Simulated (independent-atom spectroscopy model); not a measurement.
## Ion backscattering of LuAu₄

Material: LuAu₄, density 17.326 g/cm³ (from a DFT-relaxed cell). Calculated for a thin film: kinematic factor at the mean atomic weight, Rutherford cross section in the laboratory frame with L'Ecuyer screening, area = atoms × cross section. Energy loss, isotope splitting and nuclear resonances are left out, resolution is ideal, and atoms about as light as the ion give no peak.

Conditions: 2 MeV ⁷Li ions, scattering angle 165°.

| energy (keV) | assignment | relative intensity | kinematic factor | cross section (b/sr) |
| --- | --- | --- | --- | --- |
| 1708 | Lu | 20.2 | 0.8541 | 14.8 |
| 1739 | Au | 100.0 | 0.8693 | 18.3 |

Question: How do the shares of the listed intensity compare with the atomic fractions?

Answer: Au: 83.2 % of the intensity, 80.0 % of the atoms; Lu: 16.8 % of the intensity, 20.0 % of the atoms. The Rutherford cross section grows roughly as Z².
